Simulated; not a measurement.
Here is the system:

TiPbO₃:
Space group Pm-3m (No. 221); a = b = c = 3.8846 Å, α = β = γ = 90.00°

```
atom  site  symmetry       x       y       z
----  ----  --------  ------  ------  ------
Ti      1b      m-3m  0.5000  0.5000  0.5000
Pb      1a      m-3m  0.0000  0.0000  0.0000
O       3c    4/mm.m  0.0000  0.5000  0.5000
```

This is the LDA-relaxed structure.

Problem. All from DFT-LDA with PAW potentials, unless another level is named. Predict the hole effective mass.

Solution. 0.21, 0.73, 0.73 mₑ (principal values).

Problem. And the electron effective mass, band 1 of 3 at the edge?

Solution. 0.92 along [110], 0.69 along [111] (mₑ).

Problem. Next, the band gap?

Solution. 1.52 eV (smallest direct gap 1.52 eV).

Problem. And the formation energy from the elements (no fitted shifts)?

Solution. -2.43 eV/atom.

Problem. Give the conduction-band minimum.

Solution. at Γ.

This is a known high-temperature phase of the composition, computed here at zero pressure and temperature. Symmetry was held in the LDA relaxation. At this level the phase is dynamically unstable (imaginary phonons). The run is not spin-polarised. The references are the lowest solids computed at this level, not always the standard phases (solids in place of the gases). Scalar-relativistic: spin–orbit coupling is off unless named, which matters more the heavier the elements.

Potentials: the earlier of the program's two PAW sets. The files were generated under PBE; for other functionals the program regenerates the frozen cores, and for LDA and PBEsol the local potential too.
